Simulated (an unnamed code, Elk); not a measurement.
# Core-level binding energy of Mg in MgPd

```
Mg Pd
1.0
     0.00000    3.16000    3.16000
     3.16000    0.00000    3.16000
     3.16000    3.16000    0.00000
Mg Pd
2 2
Direct
  0.00000 0.00000 0.00000
  0.50000 0.50000 0.50000
  0.25000 0.25000 0.25000
  0.75000 0.75000 0.75000
```

The cell is entry 1538006 of the Crystallography Open Database, unrelaxed.

Computed with Elk 11.2.3 (with local patches); functional PBE, scalar-relativistic. Settings: a Γ-centred 7×7×7 k mesh, Fermi–Dirac smearing of 0.082 eV, R·Kmax = 7, lmax = 8, sphere radii Mg 2.25, Pd 2.66 bohr, no spin polarisation. Methods: all-electron APW+lo with Dirac cores.

Elk's basis wasn't converged run by run.

Part or all of an electron is taken from a core state of atom 1 (Mg) and put into the lowest empty bands, so the cell stays neutral. The hole repeats at 4.5 Å and is shared by both spins, which makes its energy higher than that of a spin-polarised hole, most of all for deep s shells.

```tsv
hole	ground-state level below the Fermi level (eV)	ΔE per electron (eV)	level below the new Fermi level (eV)	valence charge drawn into the sphere (e)
0.50 in 2s	75.07	79.01	82.84	?
1.00 in 2s	75.07	?	90.50	0.483
```

Problem. Fill in "valence charge drawn into the sphere (e)" for the row "0.50 in 2s".

Solution. 0.218.

Problem. What belongs in the row "1.00 in 2s", column "ΔE per electron (eV)"?

Solution. 82.84.

Problem. Which two entries should agree by Slater's transition-state argument, and do they?

Solution. The level at half a hole and the energy of the whole hole: 82.84 against 82.84 eV, a difference of 0.00 eV. The whole hole costs 7.8 eV more than the depth of the ground-state level.

Problem. What does the unnamed code give on PAW files with a hole dataset, in the same cell and mesh (cutoff 420 eV, files made under PBE, valence without spin)?

Solution. 2s 82.13 eV. 

Wall times with 4 atoms in the input: unnamed code, 5.8 s, on one thread of Arm Neoverse V1. Time covers all that its run computed. The hosts were shared, and the unnamed code was a development build.
